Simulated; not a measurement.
Stress against strain in LaTl3

```
CELL_PARAMETERS angstrom
4.79900 0.00000 0.00000
0.00000 4.79900 0.00000
0.00000 0.00000 4.79900
ATOMIC_POSITIONS crystal
La 0.00000 0.00000 0.00000
Tl 0.00000 0.50000 0.50000
Tl 0.50000 0.00000 0.50000
Tl 0.50000 0.50000 0.00000
```

Atoms are numbered in the order listed.

The cell is COD entry 1538104, as deposited and not checked against the literature; nothing was relaxed.

Spin–orbit coupling is left out, though it moves levels of the heavy atoms by tenths of an eV or more.

Computed with DFT, PBEsol, all-electron LAPW, scalar-relativistic.

The runs use a Γ-centred 8×8×8 k mesh, Fermi–Dirac smearing of 0.05 eV, basis error target 1 meV/atom, no spin polarisation.

The strain is applied along the Cartesian axes of the cell as listed (the other components stay zero). Fractional coordinates are held (clamped ions).

σ is the change of stress from the unstrained cell, whose pressure is -0.15 GPa (positive in compression); in σ tension is positive, so slopes are stress–strain coefficients at that pressure. In a metal the k mesh adds noise.

Only quantities that a quadratic follows smoothly over the whole series are listed; rougher ones are left out.

| εxx = εyy | σzz (GPa) | σxx (GPa) |
| --- | --- | --- |
| -0.0200 | -1.80 | -2.71 |
| -0.0100 | -0.86 | -1.27 |
| 0.0000 | 0.00 | 0.00 |
| 0.0200 | 1.49 | 2.09 |

**Question.** Fit the series and read off the stiffness at zero strain.

**Answer.** Least-squares fits y = p0 + p1 x + p2 x² to the rows give σzz (GPa): p1 = 82.2, p2 = -390; σxx (GPa): p1 = 120, p2 = -780. So 2 C12 = 82 GPa and C11 + C12 = 120 GPa.

**Question.** One run, at εxx = εyy = 0.0100, is withheld. Predict its row.

**Answer.** The fits give 0.78, 1.12; the run gave 0.78, 1.11.

Run times: 5 timed runs behind this (inputs of 4 atoms) took 2 to 3.5 min of wall time each (median 2.4 min), on one thread of AMD EPYC 7R43 (Zen 3) or Arm Neoverse V2. Launch command: `dft run input.yaml --threads 1 --pin off --max-ram 4096MiB --backend cpu --events-out ev --progress --plain --runs-dir out`. The hosts were shared, so the times are rough. The program was a development build.
